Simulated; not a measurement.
Input deck for the program, then the block of the output on the nuclei.

The start is a structure deposited in the COD.

```yaml
crystal:
  lattice:
    - [4.4219981227, 0.0, 0.0]
    - [-2.2109990613, 3.8295627097, 0.0]
    - [0.0, 0.0, 24.05]
  atoms:
    - { symbol: Bi, position: [0.0, 0.0, 0.1252] }
    - { symbol: Bi, position: [0.0, 0.0, 0.8748] }
    - { symbol: Bi, position: [0.3333333333, 0.6666666667, 0.2922] }
    - { symbol: Bi, position: [0.6666666667, 0.3333333333, 0.7078] }
    - { symbol: Bi, position: [0.6666666667, 0.3333333333, 0.4593] }
    - { symbol: Bi, position: [0.3333333333, 0.6666666667, 0.5407] }
    - { symbol: Te, position: [0.3333333333, 0.6666666667, 0.053] }
    - { symbol: Te, position: [0.6666666667, 0.3333333333, 0.947] }
    - { symbol: Te, position: [0.6666666667, 0.3333333333, 0.2111] }
    - { symbol: Te, position: [0.3333333333, 0.6666666667, 0.7889] }
    - { symbol: Te, position: [0.0, 0.0, 0.3631] }
    - { symbol: Te, position: [0.0, 0.0, 0.6369] }
kpoints:
  mp_grid: { grid: [9, 9, 2] }
scf:
  occupations: { method: fermi_dirac, width: 0.05 }
hamiltonian:
  xc: pbe
  pseudopotentials: { kind: paw, frozen_core: stored }
output:
  forces: true
  stress: true
  populations: true
  efg: { quadrupole_moments_barn: { Bi: -0.516 } }
relax:
  f_tol: 0.02
  max_steps: 60
```

```sh
dft run input.yaml --threads 1 --pin off --max-ram 3072MiB --backend cpu --events-out ev --progress --plain --runs-dir out
```

The run relaxes the ions first, and the block belongs to the relaxed positions.

Of the output, the block on the nuclei alone is shown; the set-up, the SCF iterations, energies, forces and stress are cut. One atom of each set with nearly equal values is shown.

```
--- PAW observables at the nuclei: V_zz in 10²¹ V/m², potentials from the cell's mean, atoms counted from 1 ---
  atom   1  Bi V_zz =    +0.548689   η = 0.0000   by run symmetry: allowed   C_q = -6.8459 MHz
            electrostatic potential = -17829.203811 V   contact ρ = none
  atom   3  Bi V_zz =    +2.296361   η = 0.0000   by run symmetry: allowed   C_q = -28.6513 MHz
            electrostatic potential = -17829.226583 V   contact ρ = none
  atom   5  Bi V_zz =    +6.081798   η = 0.0000   by run symmetry: allowed   C_q = -75.8815 MHz
            electrostatic potential = -17830.180593 V   contact ρ = none
  atom   7  Te V_zz =    -1.628434   η = 0.0000   by run symmetry: allowed
            electrostatic potential = -8649.184751 V   contact ρ = none
  atom   9  Te V_zz =    +7.772017   η = 0.0000   by run symmetry: allowed
            electrostatic potential = -8649.356521 V   contact ρ = none
  atom  11  Te V_zz =    +0.385032   η = 0.0000   by run symmetry: allowed
            electrostatic potential = -8649.160135 V   contact ρ = none
```

The relaxation (5 steps) took 2.8 min of wall time (2.8 min of CPU time) and 1.2 GiB at its peak, on 1 thread of Intel Xeon 6975P-C (Granite Rapids) (x86_64; 8 cores open to the job, memory cap 3.0 GiB, no GPU), a shared host with a load of 0.4 a core.

Spin–orbit coupling is left out, which by the program's warning shifts gradients at and beside heavy atoms such as Bi by some per cent, and by up to a factor of two. With a gap of 0.13 eV under a smearing of 0.05 eV the band edges are partly filled, so small gradients can hang on the smearing and the k-mesh.
